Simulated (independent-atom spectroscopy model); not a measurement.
ZrPRu: calculated X-ray and electron spectroscopy data

Density 8.094 g/cm³ (from a DFT-relaxed cell); formula mass 223 g/mol; mass fractions Zr 40.9 %, P 13.9 %, Ru 45.3 %.

**Photoelectron survey.** Simulated survey. Each area is atoms × Dirac-Hartree-Slater cross section × dipole angular factor (unpolarised light) × TPP-2M mean free path, with flat transmission and tabulated elemental binding energies, so there are no chemical shifts. The TPP-2M gap parameter is set to 0, which shortens the paths if the solid is an insulator. The tabulated P 2p energy lies about 5 eV above that of elemental phosphorus, near the values of phosphates. At this photon energy non-dipole terms are ignored and TPP-2M is extrapolated. Listed are full shells bound by more than 14 eV, with kinetic energy above 150 eV and area above 1 % of the strongest (a doublet is listed only if both partners pass the cuts on binding and kinetic energy, and then whole if its stronger partner passes 1 %); Auger lines and the 2s levels of N, O and F are left out, and shallow levels are bands in real solids.

Conditions: photon energy 5414.7 eV, 54.7° between source and analyser.

```csv
binding energy (eV),assignment,relative intensity
27.1,Zr 4p3/2,2.2
28.5,Zr 4p1/2,1.2
43.2,Ru 4p3/2,3.8
46.3,Ru 4p1/2,2.1
50.6,Zr 4s,2.2
75.0,Ru 4s,3.2
178.8,Zr 3d5/2,3.3
181.1,Zr 3d3/2,2.3
189.3,P 2s,3.6
280.0,Ru 3d5/2,6.6
284.2,Ru 3d3/2,4.7
329.8,Zr 3p3/2,15.9
343.5,Zr 3p1/2,8.7
430.3,Zr 3s,12.7
461.5,Ru 3p3/2,23.8
483.3,Ru 3p1/2,13.1
586.1,Ru 3s,16.3
2145.5,P 1s,39.4
2223.0,Zr 2p3/2,79.3
2307.0,Zr 2p1/2,42.8
2532.0,Zr 2s,44.8
2838.0,Ru 2p3/2,100.0
2967.0,Ru 2p1/2,53.3
3224.0,Ru 2s,43.8
```

**Core-loss edges.** Simulated for a thin specimen: atoms × partial cross section (first Born approximation, Dirac-Hartree-Slater continuum), single scattering, no white lines or giant resonances. The tabulated P 2p energy lies about 5 eV above that of elemental phosphorus, near the values of phosphates. Listed are K, p, d and f edges from 35 to 3200 eV; where a pair is split by more than 0.35 of the window only the lower edge is given, and overlap of windows is ignored.

Conditions: 200 keV beam, collection semi-angle 50 mrad, window 200 eV.

| edge (eV) | assignment | relative intensity | cross section (b) |
| --- | --- | --- | --- |
| 43 | Ru N2,3 | 100.0 | 122000 |
| 135 | P L2,3 | 77.0 | 93800 |
| 179 | Zr M4,5 | 67.5 | 82200 |
| 280 | Ru M4,5 | 38.5 | 47000 |
| 330 | Zr M2,3 | 8.6 | 10500 |
| 462 | Ru M2,3 | 5.4 | 6560 |
| 2146 | P K | 0.15 | 188 |
| 2223 | Zr L3 | 0.31 | 373 |
| 2838 | Ru L3 | 0.17 | 203 |

**Electron mean free paths.** Calculated: TPP-2M for λ, Dirac partial waves of free atoms for elastic scattering, and the effective attenuation length L = λ(1 − 0.738 ω), ω being the single-scattering albedo. The TPP-2M gap parameter is set to 0, which shortens the paths if the solid is an insulator. Both formulas are extrapolated above 2 keV.

TPP-2M valence count per formula unit: 17; free-electron plasmon energy 22.6 eV.

| energy (eV) | inelastic λ (nm) | elastic (nm) | transport (nm) | albedo | attenuation length (nm) |
| --- | --- | --- | --- | --- | --- |
| 297 | 0.765 | 0.348 | 1.21 | 0.388 | 0.546 |
| 300 | 0.770 | 0.350 | 1.22 | 0.387 | 0.550 |
| 500 | 1.07 | 0.463 | 1.93 | 0.357 | 0.788 |
| 1000 | 1.76 | 0.676 | 4.17 | 0.296 | 1.37 |
| 1200 | 2.02 | 0.750 | 5.26 | 0.277 | 1.60 |
| 3700 | 4.91 | 1.49 | 24.6 | 0.167 | 4.31 |
| 5000 | 6.29 | 1.81 | 38.2 | 0.141 | 5.63 |
| 8000 | 9.30 | 2.50 | 78.7 | 0.106 | 8.57 |

**X-ray fluorescence.** Simulated primary fluorescence of a thick homogeneous sample (Sherman equation, xraylib cascade cross sections); no secondary enhancement or detector response. Only a fixed set of main lines is modelled (Kα, Kβ; from Sc Lℓ, Lη, Lα, Lβ1-4,6,15, Lγ1-3; from Gd Mα and Mβ, which are rough), and Siegbahn partners within 80 eV are merged at their weighted mean. Lines under 1 keV or 0.3 % are left out.

Conditions: 8.048 keV photons, incidence 45°, take-off 45° from the surface.

```
energy (keV)  assignment  relative intensity  depth (μm)
       1.792       Zr Lℓ                 2.5        0.68
       1.876       Zr Lη                 1.1        0.75
       2.010     P Kα1,2                58.8        0.86
       2.042    Zr Lα1,2                86.7        0.89
       2.124      Zr Lβ1                43.6        0.97
       2.136     P Kβ1,3                 3.0        0.98
       2.171      Zr Lβ6                0.46        0.75
       2.196    Zr Lβ3,4                 8.6        0.77
       2.219   Zr Lβ2,15                0.93        0.79
       2.253       Ru Lℓ                 3.7        0.50
       2.382       Ru Lη                 1.1        0.47
       2.503    Zr Lγ2,3                0.85        0.52
       2.558    Ru Lα1,2               100.0        0.51
       2.683      Ru Lβ1                43.6        0.57
       2.755    Ru Lβ3,4                14.6        0.60
       2.763      Ru Lβ6                0.80        0.60
       2.836   Ru Lβ2,15                 6.9        0.64
       2.965      Ru Lγ1                 2.2        0.51
       3.181    Ru Lγ2,3                 2.1        0.52
```

The depth is the 1/e sampling depth of each line in this geometry.
